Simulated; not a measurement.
MgSe:
```xyz
4
Lattice="4.2570 0.0000 0.0000 -2.1285 3.6866 0.0000 0.0000 0.0000 6.8649" Properties=species:S:1:pos:R:3 pbc="T T T"
Mg     2.1285     1.2289     3.4190
Mg     0.0000     2.4578     6.8515
Se     2.1285     1.2289     6.0202
Se     0.0000     2.4578     2.5877
```

This is the PBE-relaxed structure.

Q: All from plane-wave PAW PBE, unless another level is named. Give the band gap.

A: 2.56 eV (direct).

Q: And the formation energy from the elements (no fitted shifts)?

A: -1.26 eV/atom.

Q: Give the valence-band maximum.

A: at Γ.

Space group P6_3mc (wurtzite). The first step of the workflow began from a Materials Project structure, measured or hypothetical; the Crystallography Open Database copy checked does not list it. COD files the formula under space group No. 225, so this cell is another polymorph or a model. Its standing as an ambient phase is unchecked. The cell was relaxed with PBE under the symmetry of its start; whether a distortion lowers the energy is not shown. The references are the lowest solids computed at this level, not always the standard phases. Spin–orbit coupling is left out wherever it is not named.

Potentials: the later of the program's two PAW sets.
